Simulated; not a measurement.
CsHgF3:
```yaml
crystal:
  lattice:
    - [4.66748, 0.00000, 0.00000]
    - [0.00000, 4.66748, 0.00000]
    - [0.00000, 0.00000, 4.66748]
  atoms:
    - { symbol: Cs, position: [0.00000, 0.00000, 0.00000] }
    - { symbol: Hg, position: [0.50000, 0.50000, 0.50000] }
    - { symbol: F, position: [0.00000, 0.50000, 0.50000] }
    - { symbol: F, position: [0.50000, 0.00000, 0.50000] }
    - { symbol: F, position: [0.50000, 0.50000, 0.00000] }
```

Relaxed with PBE. Special points in fractions of this cell's reciprocal vectors: Γ (0.000, 0.000, 0.000); X (0.000, 0.500, 0.000); M (0.500, 0.500, 0.000); R (0.500, 0.500, 0.500).

Q: List the band energies nearest the valence-band maximum at these points for the unnamed program at the PBE level (PAW).

A: In eV from the valence-band maximum; about four levels below and three above (degenerate sets whole), none deeper than 8.9 eV; points with the same levels are listed once.

```tsv
k	below	above
Γ	-1.97 -1.97 -1.97 -1.78 -1.78 -1.78	0.67 6.90 6.90
X	-2.01 -2.01 -1.91 -1.60 -1.60	3.10 6.42 7.57
M	-1.73 -1.73 -1.66 0.00	4.11 8.05 8.24 8.24
R	-1.49 -1.49 -1.49 0.00 0.00	5.31 6.31 6.31 6.31
```

Space group Pm-3m (cubic perovskite). The workflow started from an entry of the Crystallography Open Database (COD). Whether it is the stable phase at ambient conditions was not checked. The cell was relaxed with PBE under the symmetry of its start; whether a distortion lowers the energy is not shown. Spin–orbit coupling is left out wherever it is not named.

Potentials: the later of the program's two PAW sets.
